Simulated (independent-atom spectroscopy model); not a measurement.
# Li₄Fe₂OF₈: ion backscattering

Material: Li₄Fe₂OF₈, density 3.219 g/cm³ (from a DFT-relaxed cell). Simulated ion backscattering from a thin film (Rutherford cross sections with L'Ecuyer screening, mean atomic weights, no energy loss or resonances); ideal resolution, and atoms about as light as the ion give no peak.

Conditions: 1.5 MeV ⁴He ions, scattering angle 150°.

```csv
energy (keV),assignment,relative intensity,kinematic factor,cross section (b/sr)
127,Li,1.3,0.0844,0.0116
577,O,4.3,0.3848,0.151
675,F,44.9,0.4498,0.198
1147,Fe,100.0,0.7649,1.76
```

Question: How do the shares of the listed intensity compare with the atomic fractions?

Answer: Fe: 66.5 % of the intensity, 13.3 % of the atoms; F: 29.8 % of the intensity, 53.3 % of the atoms; O: 2.8 % of the intensity, 6.7 % of the atoms; Li: 0.9 % of the intensity, 26.7 % of the atoms. The Rutherford cross section grows roughly as Z².
